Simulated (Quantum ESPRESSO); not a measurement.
**SiO$_{2}$ (P6₃22) under strain**

```yaml
crystal:
  lattice:
    - [5.06907, 0.00000, 0.00000]
    - [-2.53453, 4.38994, 0.00000]
    - [0.00000, 0.00000, 8.55849]
  atoms:
    - { symbol: Si, position: [0.66667, 0.33333, 0.93756] }
    - { symbol: Si, position: [0.33333, 0.66667, 0.43756] }
    - { symbol: Si, position: [0.66667, 0.33333, 0.56244] }
    - { symbol: Si, position: [0.33333, 0.66667, 0.06244] }
    - { symbol: O, position: [0.00000, 0.41438, 0.00000] }
    - { symbol: O, position: [0.58562, 0.00000, 0.50000] }
    - { symbol: O, position: [0.58562, 0.58562, 0.00000] }
    - { symbol: O, position: [0.00000, 0.58562, 0.50000] }
    - { symbol: O, position: [0.41438, 0.00000, 0.00000] }
    - { symbol: O, position: [0.41438, 0.41438, 0.50000] }
    - { symbol: O, position: [0.66667, 0.33333, 0.75000] }
    - { symbol: O, position: [0.33333, 0.66667, 0.25000] }
```
The cell was made here from a computed Materials Project entry: atoms relaxed in the unchanged cell (PBE without dispersion, pw.x of a modified build of Quantum ESPRESSO, symmetry kept). The parent is SiO2 in P6₃22; whether this form has been observed was not checked. Stability against distortions was not tested.

The last row's change in full: strained by +2 % along the unique axis and by -1 % across it, atoms relaxed (PBE, pw.x of Quantum ESPRESSO); the other rows go along the same path.

Method: field gradients by PBE PAW (JTH datasets; density from pw.x of Quantum ESPRESSO, gradients reconstructed from it by a script), 22.5 Ha, k-mesh 5×5×3 through Γ. Values are those of the named site's first atom. Cores are frozen. Against all-electron runs on small test molecules, this scheme's |Vzz| missed by −6 % on Si, −2 to +6 % on O. Static lattice: thermal averaging is not included.

Unchanged cell: Vzz Si (a.u.) = -0.006, Vzz O2 (a.u.) = 1.032.

Question: How do these values move along the path (axial strain (%): -2, +2)?

Answer: 
```csv
axial strain (%),Vzz Si (a.u.),Vzz O2 (a.u.)
-2,-0.011,0.987
0,-0.006,1.032
+2,-0.001,1.078
```

As single numbers, gradients under 0.02 a.u. lie near what cutoff and mesh leave (some 0.003 a.u. in our sweeps); these rows share cutoff and mesh counts, so their differences are steadier.
